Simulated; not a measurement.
The relaxed structure here is a generated cell of SiNi: the first start was made by placing the elements on the sites of a structure type, and the end was not matched to a known phase here, so it may be hypothetical. Known forms of SiNi include space group No. 62.

The end point of a relaxation of SiNi. Space group Cmme (No. 67). All values below come from PBE (plane waves to 420 eV, PAW, scalar-relativistic).

```cif
data_Ni4Si4
_chemical_formula_sum 'Si4 Ni4'
_space_group_name_H-M_alt 'P 1'
_space_group_IT_number 1
_cell_length_a 5.22065
_cell_length_b 5.22065
_cell_length_c 4.23378
_cell_angle_alpha 90.000
_cell_angle_beta 90.000
_cell_angle_gamma 95.412
loop_
_space_group_symop_operation_xyz
  'x, y, z'
loop_
_atom_site_label
_atom_site_type_symbol
_atom_site_fract_x
_atom_site_fract_y
_atom_site_fract_z
_atom_site_occupancy
Si1 Si 0.25000 0.75000 0.76129 1
Si2 Si 0.75000 0.25000 0.23871 1
Si3 Si 0.25000 0.25000 0.50000 1
Si4 Si 0.75000 0.75000 0.50000 1
Ni1 Ni 0.08246 0.58246 0.24814 1
Ni2 Ni 0.41754 0.91754 0.24814 1
Ni3 Ni 0.91754 0.41754 0.75186 1
Ni4 Ni 0.58246 0.08246 0.75186 1
```

For SiNi, the volume per atom is 14.36 Å³ and the band gap is zero (metallic). The density of states at the Fermi level is about 0.57 states/eV/atom (0.05 eV Fermi–Dirac broadening, 9×9×11 k-mesh), the shortest distances is Ni–Si 2.28 Å; Ni–Ni 2.35 Å; Si–Si 2.84 Å and the k-mesh is 9×9×11.

Band energies at high-symmetry points (eV from the Fermi level; labels of this space group; no spin-orbit coupling), from −5 eV up to 2.8 eV:

```tsv
point	energies
Γ	-4.54 -4.51 -4.16 -3.66 -3.42 -3.04 -2.95 -2.85 -2.71 -2.67 -2.39 -2.26 -2.21 -2.10 -2.10 -1.62 -1.55 -1.52 -1.26 -1.18 -0.87 0.53 0.66 1.24 1.79 2.45 2.47
Y	-4.53 -4.45 -3.95 -3.83 -3.66 -3.58 -3.47 -3.37 -3.31 -2.75 -2.65 -2.62 -2.62 -2.48 -2.11 -2.04 -1.89 -1.86 -1.65 -1.53 -1.17 -0.64 1.01 1.24 1.33 1.37 1.49 2.17 2.29 2.71
C0	-4.58 -4.45 -3.97 -3.88 -3.61 -3.58 -3.46 -3.37 -3.33 -2.78 -2.66 -2.62 -2.60 -2.48 -2.13 -2.01 -1.94 -1.88 -1.66 -1.40 -1.17 -0.61 0.83 1.13 1.18 1.55 1.66 2.02 2.33 2.70 2.76
Σ0	-4.58 -4.45 -3.97 -3.88 -3.61 -3.58 -3.46 -3.37 -3.33 -2.78 -2.66 -2.62 -2.60 -2.48 -2.13 -2.01 -1.94 -1.88 -1.66 -1.40 -1.17 -0.61 0.83 1.13 1.18 1.55 1.66 2.02 2.33 2.70 2.76
Z	-4.95 -4.07 -4.04 -3.58 -3.34 -3.24 -3.17 -2.62 -2.55 -2.54 -2.32 -2.15 -2.14 -1.77 -1.68 -1.60 -1.39 -1.12 -1.03 -0.76 -0.73 -0.30 0.36 0.82 1.47 1.79 2.45
A0	-4.74 -4.10 -3.25 -3.23 -3.07 -3.02 -2.88 -2.85 -2.77 -2.63 -2.59 -2.58 -2.44 -1.90 -1.75 -1.65 -1.56 -1.44 -1.37 -0.81 -0.79 2.09 2.21 2.80 2.83
E0	-4.74 -4.10 -3.25 -3.23 -3.07 -3.02 -2.88 -2.85 -2.77 -2.63 -2.59 -2.58 -2.44 -1.90 -1.75 -1.65 -1.56 -1.44 -1.37 -0.81 -0.79 2.09 2.21 2.80 2.83
T	-4.73 -4.11 -3.23 -3.20 -3.05 -3.03 -2.81 -2.81 -2.76 -2.69 -2.61 -2.58 -2.54 -1.91 -1.76 -1.67 -1.56 -1.44 -1.37 -0.80 -0.78 2.38 2.52 2.62 2.68
```

No spin polarisation in the result. A magnetic state may lie lower.

The run could not lose the symmetry of its start, so the end can be a saddle point.

It was reached from a disturbed copy of a P4₂/mmc (No. 131) cell (AFLOW prototype AB_tP4_131_c_e (B17, as in PtS)), against which it lies -0.15 eV/atom.
